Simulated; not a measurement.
BaTiO3:
```cif
data_BaO3Ti
_chemical_formula_sum 'Ti1 Ba1 O3'
_space_group_name_H-M_alt 'P4mm'
_space_group_IT_number 99
_space_group_name_Hall 'P 4 -2'
_cell_length_a 3.95040
_cell_length_b 3.95040
_cell_length_c 4.13586
_cell_angle_alpha 90.000
_cell_angle_beta 90.000
_cell_angle_gamma 90.000
loop_
_atom_site_label
_atom_site_type_symbol
_atom_site_symmetry_multiplicity
_atom_site_Wyckoff_symbol
_atom_site_fract_x
_atom_site_fract_y
_atom_site_fract_z
_atom_site_occupancy
Ti1 Ti 1 b 0.50000 0.50000 0.45611 1
Ba1 Ba 1 a 0.00000 0.00000 0.93783 1
O1 O 1 b 0.50000 0.50000 0.89020 1
O2 O 2 c 0.00000 0.50000 0.41093 1
```

This is the HSE06-relaxed structure.

Q: All from plane-wave PAW HSE06, unless another level is named. Estimate the smallest direct gap on the standard path.

A: 3.89 eV.

Q: Next, the fundamental gap (not the direct one) with spin–orbit coupling?

A: 3.37 eV (at the special points and the edges found without it), the same as without the coupling.

Q: Next, the conduction-band minimum?

A: at Γ.

Q: What about the valence-band maximum?

A: at A.

Symmetry was held in the HSE06 relaxation. The run is not spin-polarised. The hybrid was solved on a coarse mesh, the path and, where they were found, the r²SCAN edge points; its band edges are the extreme levels among these. Spin–orbit coupling is left out wherever it is not named.

Potentials: the later of the program's two PAW sets.
